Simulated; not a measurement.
A starting guess for YbGe₂:

```xyz
6
Lattice="-4.1106 4.1106 3.3075 4.1106 -4.1106 3.3075 4.1106 4.1106 -3.3075" Properties=species:S:1:pos:R:3 pbc="T T T"
Ge     1.2989     5.4095     0.0000
Ge     1.2989     2.8116     3.3075
Ge     2.8116     1.2989     0.0000
Ge     2.8116    -1.2989     3.3075
Yb     0.0000     0.0000     1.6538
Yb     0.0000     0.0000     4.9613
```
Starting moments (μB, in the order of the atoms Ge Ge Ge Ge Yb Yb): 0.0 0.0 0.0 0.0 1.0 1.0.

### Question
What pressure and largest force component does DFT-PBE with PAW potentials find here?

### Answer
-7.9 GPa and 0.27 eV/Å.

### Question
Cell and atoms are relaxed under the start's symmetry. What changes?

### Answer
The volume shrinks by 37.1 % and the energy changes by -960 meV/atom; space group P4/mmm (from I4/mcm). Structure at the end of this first relaxation, on a coarse k-mesh:
```xyz
6
Lattice="-2.7773 2.7773 4.5595 2.7773 -2.7773 4.5595 2.7773 2.7773 -4.5595" Properties=species:S:1:pos:R:3 pbc="T T T"
Ge     1.3894     4.1667     0.0000
Ge     1.3894     1.3879     4.5595
Ge     1.3879     1.3894     0.0000
Ge     1.3879    -1.3894     4.5595
Yb     0.0000     0.0000     2.2797
Yb     0.0000     0.0000     6.8392
```

The cell is a constructed one: a structure type filled with these elements; neither database checked (COD, Materials Project) lists it. Whether it is the stable phase at ambient conditions was not checked. The cell was relaxed with PBE under the symmetry of its start; whether a distortion lowers the energy is not shown. The workflow began spin-polarised and lost its moments. The 4f shell is in the valence. No Hubbard U is applied. Scalar-relativistic: spin–orbit coupling is off unless named, which matters more the heavier the elements.

Potentials: the later of the program's two PAW sets.
